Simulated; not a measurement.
PbS (rock salt, space group No. 225) at seven volumes, r²SCAN (plane waves, PAW), scaled uniformly. One row is withheld.

```
V (Å³/atom)  P (GPa)  gap on the k-mesh (eV)
-----------  -------  ----------------------
24.256          6.67                    0.29
25.056          4.09                    0.44
25.855          1.88                    0.58
26.655          0.00                    0.69
27.455         -1.60                    0.79
28.254         -2.97                    0.89
29.054             ?                       ?
```

Question: Fit the shown pressures and predict the withheld one.

Answer: P = (3/2)B₀(x^(7/2) − x^(5/2))[1 + (3/4)(B′ − 4)(x − 1)] with x = (V₀/V)^(2/3). Least squares on the six rows gives V₀ = 26.656 Å³/atom, B₀ = 57.8 GPa, B′ = 4.27. At V = 29.054, x = 0.9442 and P = -4.14 GPa. The run itself gave -4.14 GPa.

Question: Do the same for the gap.

Answer: A parabola in y = ln(V/V₀) gives E_g = 0.69 + (3.7)y + (-6)y² eV; at y = 0.0861 that is 0.96 eV. The run gave 0.96 eV.

Space group Fm-3m (rock salt). The r²SCAN relaxation kept the symmetry of its start; of distortions, only those at the zone centre were tested. Spin–orbit coupling is left out wherever it is not named.

Potentials: the later of the program's two PAW sets.
